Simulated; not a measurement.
**Notes on a calculation: AcTe, relaxed from a CuPt-type start to space group Fm-3m (read at 0.02 Å)**

Method: PBEsol, scalar-relativistic; no spin polarisation; PAW, 600 eV, 8×8×8 k-mesh, Gaussian smearing of 0.05 eV. The datasets are the program's generated set soft_2.

The structure was built from a prototype; whether the compound forms in it isn't claimed.

Starting cell:

```
Ac Te
1.0
     2.24055    1.29358    3.94562
    -2.24055    1.29358    3.94562
     0.00000   -2.58716    3.94562
Ac Te
1 1
Direct
  0.50000 0.50000 0.50000
  0.00000 0.00000 0.00000
```

The first steps of the search for zero pressure:

```
run   level  k-mesh                                   kind  V (Å³/atom)  P (GPa)  gap on the mesh (eV)
  1  PBEsol   6×6×6  shape and atoms relaxed, volume fixed        34.31      3.0                 metal
```

Q: At which volume does PBEsol reach zero pressure?

A: 35.95 Å³/atom, about 4.8 % over the start.

The steps that followed:

```
run   level  k-mesh                                   kind  V (Å³/atom)  P (GPa)  E − E(final) (meV/atom)  gap on the mesh (eV)
  2  PBEsol   6×6×6  shape and atoms relaxed, volume fixed        35.92      0.0                        –                 metal
  3  PBEsol   8×8×8  shape and atoms relaxed, volume fixed        35.92      0.1                      0.0                 metal
  4  PBEsol   8×8×8  shape and atoms relaxed, volume fixed        36.06     -0.2                      0.1                 metal
  5  PBEsol   8×8×8  shape and atoms relaxed, volume fixed        35.95      0.0                      0.0                 metal
```

Cell and atoms are those of this level's equilibrium.

The final structure (symmetry read at 0.01 Å). It takes space group Fm-3m (No. 225, cubic). Conventional cell: a = 6.601 Å, b = 6.601 Å, c = 6.601 Å, α = 90.00°, β = 90.00°, γ = 90.00°. Around Ac (site symmetry m-3m) lie 6 Te at 3.30 Å. Te (site symmetry m-3m) is surrounded by 6 Ac at 3.30 Å. (Neighbours are counted to 15 % beyond the shortest distance.)

At the final geometry the gap, band path included, is zero (metallic). The equation of state gives B0 = 59 GPa and B0′ = 4.6. Against the elements' standard states, run alike and uncorrected, the formation energy is -1.51 eV/atom. The runs in the table took roughly 2.7 core-minutes.

**Reading the result.**

The calculation's cell holds 37 valence electrons, an odd number. Without magnetic order each band takes two, so one stays part-filled and the crystal must be a metal. A formal count (Ac³⁺, Te²⁻) leaves 1 electron a formula unit beyond the anions' closed shells. It goes into the bands above the anion p states, which fits the metal found.

These numbers lack spin–orbit coupling. Spin polarisation wasn't tried.
